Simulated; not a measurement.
A geometry of ScF3 away from equilibrium: step 7 of the relaxation of a relaxed ScF3 cell with one F and one Sc atom exchanged in a cell of 4 atoms. The numbers are results of PBEsol (plane waves to 420 eV, PAW, scalar-relativistic), not measurements. Γ-centred k-mesh 6×6×6 on the run's cell (coarser than for final values), Fermi–Dirac smearing 0.05 eV.

```xyz
4
Lattice="4.4364 0.0000 0.0000 0.0000 4.4364 0.0000 0.0000 0.0000 3.5912" Properties=species:S:1:pos:R:3:forces:R:3 pbc="T T T" free_energy=-4513.527 pressure_GPa=2.9
F      0.0000     0.0000     0.0000    0.0000    0.0000    0.0000
Sc     0.0000     0.0000     1.7956    0.0000    0.0000    0.0000
F      2.2182     0.0000     0.0000    0.0000    0.0000    0.0000
F      0.0000     2.2182     0.0000    0.0000    0.0000    0.0000
```

Positions in Å, forces in eV/Å, free energy of the cell in eV (comparable only within this code, potentials and settings). Largest force: all forces are below 0.005 eV/Å; the geometry lies 0.01 eV/atom above the end of its relaxation.

No spin polarisation in the result.

The run could not lose the symmetry of its start.

All atoms sit on sites fixed by symmetry, so only the cell could relax.

The runs began from a structure in Materials Project; this end point is another cell, not compared with measured phases.
